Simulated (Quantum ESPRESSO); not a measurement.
Field gradients of CsMgBr$_{3}$ from the PAW reconstruction of the field gradient on a scalar-relativistic PBE ground state (a modified build of Quantum ESPRESSO, JTH datasets). The input of pw.x:

```
&CONTROL
  calculation = 'scf'
  prefix = 'x'
  pseudo_dir = './pseudo'
  outdir = './out'
  tprnfor = .true.
/
&SYSTEM
  ibrav = 0
  nat = 10
  ntyp = 3
  ecutwfc = 40
  ecutrho = 160
  occupations = 'fixed'
  nbnd = 44
/
&ELECTRONS
  conv_thr = 1e-11
/
ATOMIC_SPECIES
Cs 132.905 Cs.GGA_PBE-JTH.UPF
Mg 24.305 Mg.GGA_PBE-JTH.UPF
Br 79.904 Br.GGA_PBE-JTH.UPF
CELL_PARAMETERS angstrom
    7.571866329798     0.000000000000     0.000000000000
   -3.785933164899     6.557428595665     0.000000000000
    0.000000000000     0.000000000000     6.640087800000
ATOMIC_POSITIONS crystal
Cs     0.666667000000     0.333333000000     0.250000000000
Cs     0.333333666667     0.666666333333     0.750000000000
Mg     0.000000333333    -0.000000333333     0.500000000000
Mg     0.000000333333    -0.000000333333     0.000000000000
Br     0.677620082633     0.838809541317     0.250000000000
Br     0.322380584033     0.161189792017     0.750000000000
Br     0.838810207983     0.677619415967     0.750000000000
Br     0.161190458683     0.322379917367     0.250000000000
Br     0.161190458683     0.838809541317     0.250000000000
Br     0.838810207983     0.161189792017     0.750000000000
K_POINTS automatic
4 4 4 0 0 0
```
The cell was made here from a computed Materials Project entry: strained by +2 % along the unique axis and by -1 % across it, atoms relaxed (PBE without dispersion, pw.x of Quantum ESPRESSO, symmetry kept). The parent is CsMgBr3 in P6₃/mmc; whether this form has been observed was not checked. Stability against distortions was not tested.

Vzz is the sum of three terms, each taken along its main axis: the smooth valence density, the ions (nucleus and frozen core) with the augmentation charges of all other spheres, and the all-electron minus smooth density in the atom's own sphere. The split hangs on the datasets.  Cores are frozen. Against all-electron runs on small test molecules, this scheme's |Vzz| missed by −5 % on Br. Cs, Mg had no test against all-electron runs. Spin–orbit coupling is left out, a limit on Cs.

```json
[
 {"site": "Cs (atoms 1, 2)", "smooth valence density": "0.032", "ions and other spheres": "-0.031", "own sphere": "[?]", "Vzz (a.u.)": "[?]"},
 {"site": "Mg (atoms 3, 4)", "smooth valence density": "-0.096", "ions and other spheres": "0.095", "own sphere": "[?]", "Vzz (a.u.)": "[?]"},
 {"site": "Br (atoms 5, 6, 7, 8, 9, 10)", "smooth valence density": "0.021", "ions and other spheres": "-0.048", "own sphere": "[?]", "Vzz (a.u.)": "[?]"}
]
```

Task: Complete the blanks.

Result: 
- Cs (atoms 1, 2), own sphere: 0.372
- Cs (atoms 1, 2), Vzz (a.u.): 0.373
- Mg (atoms 3, 4), own sphere: -0.034
- Mg (atoms 3, 4), Vzz (a.u.): -0.036
- Br (atoms 5, 6, 7, 8, 9, 10), own sphere: -1.067
- Br (atoms 5, 6, 7, 8, 9, 10), Vzz (a.u.): -1.095
